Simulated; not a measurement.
Al$_{2}$HgSe$_{4}$:
```yaml
crystal:
  lattice:
    - [-2.90604, 2.90604, 5.42170]
    - [2.90604, -2.90604, 5.42170]
    - [2.90604, 2.90604, -5.42170]
  atoms:
    - { symbol: Al, position: [0.25000, 0.75000, 0.50000] }
    - { symbol: Al, position: [0.50000, 0.50000, 0.00000] }
    - { symbol: Hg, position: [0.00000, 0.00000, 0.00000] }
    - { symbol: Se, position: [0.13255, 0.59233, 0.99882] }
    - { symbol: Se, position: [0.40767, 0.40649, 0.54021] }
    - { symbol: Se, position: [0.59351, 0.13373, 0.00118] }
    - { symbol: Se, position: [0.86627, 0.86745, 0.45979] }
```

Relaxed with HSE06.

Question: Give the Bader charges and basin volumes of the independent atoms, HSE06 (plane waves, PAW).

Answer: 

```json
[
 {"atom": "Al1", "Bader charge (e)": "+2.20", "Bader volume (Å³)": "6.5"},
 {"atom": "Al2", "Bader charge (e)": "+2.20", "Bader volume (Å³)": "6.5"},
 {"atom": "Hg3", "Bader charge (e)": "+0.48", "Bader volume (Å³)": "25.8"},
 {"atom": "Se4", "Bader charge (e)": "-1.22", "Bader volume (Å³)": "36.1"}
]
```

Space group I-4. The workflow started from a Materials Project entry (that database holds measured and hypothetical structures alike); the Crystallography Open Database files this formula in space group No. 82, but the cells were not matched. Its standing as an ambient phase is unchecked. The HSE06 relaxation kept the symmetry of its start; its stability against distortions is not shown here. Spin–orbit coupling is left out wherever it is not named.

Potentials: the later of the program's two PAW sets.
